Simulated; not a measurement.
Given:

TbAl₂Ge₂:
```xyz
5
Lattice="4.2414 0.0000 0.0000 -2.1207 3.6731 0.0000 0.0000 0.0000 6.6948" Properties=species:S:1:pos:R:3 pbc="T T T"
Tb     0.0000     0.0000     0.0000
Al     2.1207     1.2244     2.3984
Al     0.0000     2.4488     4.2964
Ge     2.1207     1.2244     4.9521
Ge     0.0000     2.4488     1.7427
```
The run started spin-polarised and ended ferromagnetic.

This is the r²SCAN-relaxed structure.

Q: All from r²SCAN (plane waves, PAW), unless another level is named. Predict the electronic character.

A: metallic (no gap).

Q: What about the density of states at the Fermi level?

A: 0.62 states/eV per atom (mean over ±0.08 eV).

Space group P-3m1. The workflow started from a Materials Project entry (that database holds measured and hypothetical structures alike); the Crystallography Open Database files this formula in space group No. 164, but the cells were not matched. Its standing as an ambient phase is unchecked. The cell was relaxed with r²SCAN under the symmetry of its start; whether a distortion lowers the energy is not shown. Magnetic state: ferromagnetic, the only order run, not a proven ground state. The cell computed holds one magnetic atom, so no antiferromagnetic order was within reach. Caveat: open 4f shells can settle in a state that is not the lowest. Other orbital occupations within this spin state were not tried. No Hubbard U is applied. Scalar-relativistic: spin–orbit coupling is off unless named, which matters more the heavier the elements.

Potentials: the later of the program's two PAW sets.
